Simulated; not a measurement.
**Data sheet: CeO$_{2}$ (DFT)**

CeO2:
```
CeO2
1.0
    1.71360     0.98935     5.17049
   -1.71360     0.98935     5.17049
    0.00000    -1.97869     5.17049
Ce O
1 2
Direct
  0.00019   0.00019   0.00019
  0.25664   0.25664   0.25664
  0.40987   0.40987   0.40987
```

Space group R3m (No. 160); conventional cell a = b = 3.4272 Å, c = 15.5115 Å, α = β = 90.00°, γ = 120.00°.

Method: DFT-PBE with PAW potentials. Structure relaxed to zero pressure with the same functional. Other levels are named where they apply.

Cell and energy:

| Item | Value |
|---|---|
| Volume per atom | 17.53 Å³ |
| Density | 5.43 g/cm³ |
| Formation energy from the elements (no fitted shifts) | -2623 meV/atom |

Electronic structure:

| Property | Value |
|---|---|
| Band gap | 0.77 eV (indirect) |
| Valence-band maximum | on the Γ–S0 line, 39 % of the way from Γ (k = -0.135, 0.000, 0.135 in fractions of the reciprocal vectors) |
| Conduction-band minimum | at T |
| Smallest direct gap on the standard path | 0.82 eV |
| Hole effective mass | 1.2, 8.0, 18 mₑ (principal values) |

Magnetism:

| Item | Result |
|---|---|
| Magnetic order | non-magnetic (starting moments vanished) |

The cell is a constructed one: a structure type filled with these elements; neither database checked (COD, Materials Project) lists it. It is not the phase usual at ambient conditions (space group No. 225). Symmetry was held in the PBE relaxation; its stability against distortions is not shown here. The workflow began spin-polarised and lost its moments. The 4f shell is in the valence. No Hubbard U is applied. A crystal of weakly bound layers computed without a dispersion correction: the cell and the soft elastic constants depend strongly on that. The references are the lowest solids computed at this level, not always the standard phases (solids in place of the gases). Scalar-relativistic: spin–orbit coupling is off unless named, which matters more the heavier the elements.

Potentials: the later of the program's two PAW sets.
